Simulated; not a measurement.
AgI:
```xyz
8
Lattice="4.4732 0.0000 0.0000 -2.2366 3.8739 0.0000 0.0000 0.0000 14.9661" Properties=species:S:1:pos:R:3 pbc="T T T"
Ag     0.0000     0.0000     4.8325
Ag     0.0000     0.0000    12.3156
Ag     2.2366     1.2913     6.3932
Ag     0.0000     2.5826    13.8762
I      0.0000     0.0000     0.2168
I      0.0000     0.0000     7.6999
I      2.2366     1.2913     3.5236
I      0.0000     2.5826    11.0066
```

Relaxed with r²SCAN+D4. Special points in fractions of this cell's reciprocal vectors: Γ (0.000, 0.000, 0.000); M (0.500, 0.000, 0.000); K (0.333, 0.333, 0.000); A (0.000, 0.000, 0.500); L (0.500, 0.000, 0.500); H (0.333, 0.333, 0.500).

Task: List the band energies nearest the valence-band maximum at these points for plane-wave PAW r²SCAN+D4.

Result: In eV from the valence-band maximum; about four levels below and three above (degenerate sets whole), none deeper than 8.9 eV; points with the same levels are listed once.

```tsv
k	below	above
Γ	-0.19 -0.19 -0.13 0.00 0.00	1.97 3.26 3.78
M	-1.07 -0.92 -0.51 -0.19	3.17 3.45 4.41
K	-1.31 -1.31 -1.01 -0.74 -0.74	4.04 4.34 4.34
A	-0.07 -0.07 -0.07 -0.07	2.59 2.59 3.89 3.89
L	-1.09 -1.09 -0.33 -0.33	3.54 3.54 4.12 4.12
H	-1.26 -1.26 -0.67 -0.67	4.07 4.07 4.40 4.40
```

Space group P6_3mc. The first step of the workflow began from a Materials Project structure, measured or hypothetical. Its sites differ from those of the usual phase in this space group: another stacking or structure type. Symmetry was held in the r²SCAN+D4 relaxation; its stability against distortions is not shown here. No spin polarisation was allowed. Scalar-relativistic: spin–orbit coupling is off unless named, which matters more the heavier the elements.

Potentials: the earlier of the program's two PAW sets.
